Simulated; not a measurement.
**Ca₄PbN₄: Electric field gradients**

The cell is a Materials Project structure (computed, not necessarily an observed phase), taken as it stands.

Space group P-1 (No. 2); a = 6.1955, b = 6.2224, c = 9.3371 Å, α = 71.66°, β = 85.00°, γ = 68.73°.

```csv
site,Wyckoff,site symmetry,x,y,z
Ca1,2i,1,0.2714,0.1748,0.2029
Ca3,2i,1,0.2513,0.7527,0.9974
Ca5,2i,1,0.2608,0.9439,0.5773
Ca7,2i,1,0.7459,0.4710,0.5885
Pb,2i,1,0.2766,0.3914,0.7691
N11,2i,1,0.0010,0.7028,0.6058
N13,2i,1,0.1501,0.1740,0.9637
N15,2i,1,0.4986,0.5963,0.8019
N17,2i,1,0.4961,0.8031,0.3884
```

One atom of each set is listed.

Computed with an electronic-structure code: DFT, PBE, plane waves and PAW, scalar-relativistic, 420 eV cutoff, Γ-centred 5×5×3 k-points, Fermi–Dirac smearing 0.02 eV.

Conventions: |V_zz| ≥ |V_yy| ≥ |V_xx|, η = (V_xx − V_yy)/V_zz, C_Q = eQV_zz/h.

⁴³Ca: I = 7/2, Q = -40.80 mb; ¹⁴N: I = 1, Q = 20.44 mb. Quadrupole moments are those of Pyykkö's year-2017 table.

(1) Which values are expected at the nuclei?

Results:

(1) 

```csv
site,atoms,first shell,"V_xx, V_yy, V_zz (10²¹ V/m²)",η,C_Q (MHz)
Ca1,2,4 N at 2.34–2.45 Å,"1.58, 1.94, -3.52",0.10,3.48
Ca3,2,4 N at 2.38–2.49 Å,"0.35, 4.67, -5.03",0.86,4.96
Ca5,2,5 N at 2.37–2.64 Å,"-1.94, -2.09, 4.03",0.04,-3.97
Ca7,2,5 N at 2.43–2.60 Å,"-1.91, -2.30, 4.21",0.09,-4.15
Pb,2,4 N at 2.17–2.28 Å,"7.91, 9.51, -17.42",0.09,–
N11,2,"1 Pb at 2.28 Å, 5 Ca at 2.43–2.54 Å","-2.31, -3.72, 6.03",0.24,2.98
N13,2,"1 Pb at 2.17 Å, 3 Ca at 2.38–2.42 Å","-3.47, -4.18, 7.65",0.09,3.78
N15,2,"1 Pb at 2.28 Å, 5 Ca at 2.34–2.57 Å","-1.91, -3.70, 5.61",0.32,2.77
N17,2,"1 Pb at 2.27 Å, 5 Ca at 2.37–2.64 Å","-1.80, -3.88, 5.69",0.37,2.81
```

At N11, N13 and N17 V_zz points along its shortest bond, to Pb (within 6°) in each case. At Ca7 and Pb V_zz points along its shortest bond, to N (within 5°) in each case. At N15 V_zz points along its one bond to Pb (within 5°).

Pb has no stable isotope with a ground-state quadrupole moment in the table, so no C_Q is given.

Spin–orbit coupling is left out, which by the program's warning shifts gradients at and beside heavy atoms such as Pb by some per cent, and by up to a factor of two.

The run behind this (18 atoms in its input) took 1.7 min of wall time on one thread of Arm Neoverse V2. Launch command: `dft run input.yaml --threads 1 --pin off --max-ram 2560MiB --backend cpu --events-out ev --progress --plain --runs-dir out`. The host was shared with other jobs. The program was a development build.
